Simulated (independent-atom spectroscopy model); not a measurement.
# X-ray reflectivity of C / Al₂O₃

Model calculation of the specular X-ray reflectivity by Parratt recursion with Névot-Croce roughness and Henke factors; no beam divergence or background; θ is the grazing angle of incidence, not 2θ. Photon energy 10000 eV; layers from the top.

```
layer  density (g/cm³)  thickness (nm)  roughness of its top (nm)
    C             2.15            5.18                        0.5
Al₂O₃             3.95       substrate                       0.77
```

(θ (°), log₁₀ R): (0.100, 0.00), (0.150, 0.00), (0.200, -0.01), (0.250, -0.96), (0.300, -2.03), (0.350, -3.22), (0.400, -4.24), (0.450, -3.30), (0.500, -3.09), (0.550, -3.05), (0.600, -3.09), (0.650, -3.19), (0.700, -3.33), (0.750, -3.51), (0.800, -3.73), (0.850, -4.00), (0.900, -4.31), (0.950, -4.69), (1.000, -5.07), (1.050, -5.27), (1.100, -5.21), (1.150, -5.10), (1.200, -5.04), (1.250, -5.03), (1.300, -5.08), (1.350, -5.16), (1.400, -5.28), (1.450, -5.43), (1.500, -5.61), (1.550, -5.81), (1.600, -6.01), (1.650, -6.19), (1.700, -6.33), (1.750, -6.42), (1.800, -6.48), (1.850, -6.53), (1.900, -6.59), (1.950, -6.66), (2.000, -6.75), (2.050, -6.86), (2.100, -6.98), (2.150, -7.12), (2.200, -7.25), (2.250, -7.39), (2.300, -7.53), (2.350, -7.65), (2.400, -7.77), (2.450, -7.88), (2.500, -7.99), (2.550, -8.10), (2.600, -8.21), (2.650, -8.33), (2.700, -8.45), (2.750, -8.57), (2.800, -8.70), (2.850, -8.83), (2.900, -8.96)

The reflectivity stays below one half from 0.25° on. Away from its ends the grid shows 2 minima deeper than 0.02 in log₁₀ R, and log₁₀ R is -9.0 at 2.9°.
